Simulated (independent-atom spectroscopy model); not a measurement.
**X-ray fluorescence of EuSi**

Material: EuSi, density 5.935 g/cm³ (from a DFT-relaxed cell). Simulated primary fluorescence of a thick homogeneous sample (Sherman equation, xraylib cascade cross sections); no secondary enhancement or detector response. Only a fixed set of main lines is modelled (Kα, Kβ; from Sc Lℓ, Lη, Lα, Lβ1-4,6,15, Lγ1-3; from Gd Mα and Mβ, which are rough), and Siegbahn partners within 80 eV are merged at their weighted mean. Lines under 1 keV or 0.3 % are left out.

Conditions: 22.163 keV photons, incidence 30°, take-off 60° from the surface.

| energy (keV) | assignment | relative intensity | depth (μm) |
| --- | --- | --- | --- |
| 5.177 | Eu Lℓ | 3.1 | 4.1 |
| 5.817 | Eu Lη | 1.7 | 5.3 |
| 5.843 | Eu Lα1,2 | 100.0 | 5.3 |
| 6.438 | Eu Lβ4 | 15.8 | 6.5 |
| 6.457 | Eu Lβ1 | 76.5 | 6.5 |
| 6.571 | Eu Lβ3 | 23.8 | 6.8 |
| 6.617 | Eu Lβ6 | 1.2 | 6.9 |
| 6.844 | Eu Lβ2,15 | 23.1 | 7.3 |
| 7.484 | Eu Lγ1 | 8.4 | 4.1 |
| 7.784 | Eu Lγ2,3 | 5.0 | 3.5 |

The depth is the 1/e sampling depth of each line in this geometry.

No peak is listed for Si: its lines are not excited, lie outside the range or fall under the cut.
